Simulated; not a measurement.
Method: DFT PBE, scalar-relativistic, plane waves, PAW. Settings of the last relaxation (8-atom cell): 420 eV, 6×10×4 k points, Gaussian smearing of 0.10 eV, no spin polarisation.

The zero of energy is the elements' standard structures at the same level (F₂ as a molecule); no fitted shifts are applied. The references include crystalline Br.

Question: Propose a candidate for a monoclinic metal with formula BeBr3F4, with a formation energy near −1.34 eV/atom and about 23 Å³ per atom, in a cell of 8 atoms. Its symmetry should be Pm (No. 6).

Answer: BeBr3F4, space group Pm (No. 6). Around Be lie 4 F at 1.58–1.65 Å; around Br on its first site lie 2 F at 1.98–2.01 Å; Br on its second site has 1 F at 1.90 Å and 1 Br at 2.56 Å; F on its first site is surrounded by 1 Be at 1.59 Å and 1 Br at 1.98 Å; 4 more sites not described.

```yaml
crystal:
  lattice:
    - [6.46004, 0.00000, 0.00000]
    - [0.00000, 3.01728, 0.00000]
    - [-1.52049, 0.00000, 9.60907]
  atoms:
    - { symbol: Be, position: [0.46850, 0.50000, 0.84906] }
    - { symbol: Br, position: [0.94184, 0.50000, 0.75135] }
    - { symbol: Br, position: [0.43564, 0.00000, 0.34387] }
    - { symbol: Br, position: [0.08571, 0.00000, 0.17926] }
    - { symbol: F, position: [0.63366, 0.50000, 0.74380] }
    - { symbol: F, position: [0.25165, 0.50000, 0.74790] }
    - { symbol: F, position: [0.48843, 0.00000, 0.91843] }
    - { symbol: F, position: [0.69457, 0.00000, 0.46632] }
```

The volume per atom is 23.4 Å³ and the density is 2.9 g/cm³. The energy over the elements is −1.34 eV/atom. The gap on the 6×10×4 mesh of the 8-atom cell is 0 eV (a metal).

The structure comes from a generated guess, relaxed at this level; another structure or a mixture of phases may lie lower. Other answers may fit too; this one was computed.

Weakly bound directions are ill-defined at this level, which has no dispersion term. An odd number of electrons in the primitive cell allows no gap without spin; a larger cell or a magnetic state could open one. The reference form of Br is held partly by dispersion forces, which this level lacks. A later test with randomly moved atoms ended 15 meV/atom lower on a coarse mesh, in P1 at a loose tolerance, which is no clear verdict on its stability.

Cost: 4 of the runs behind this (inputs of 8 atoms; 1 unconverged or failed) lasted 13 s to 3.1 min of wall time each, on 1 to 4 threads of Arm Neoverse V2. For example: PBE single point (2 runs), 13 s each on 4 threads; PBE cell relaxation, 3.1 min on 4 threads. Launch command of the longest: `dft run input.yaml --threads 4 --pin off --max-ram 10240MiB --backend cpu --events-out ev --progress --plain --runs-dir out`. This isn't a like-for-like benchmark. The hosts were shared with other jobs. The program was a development build.
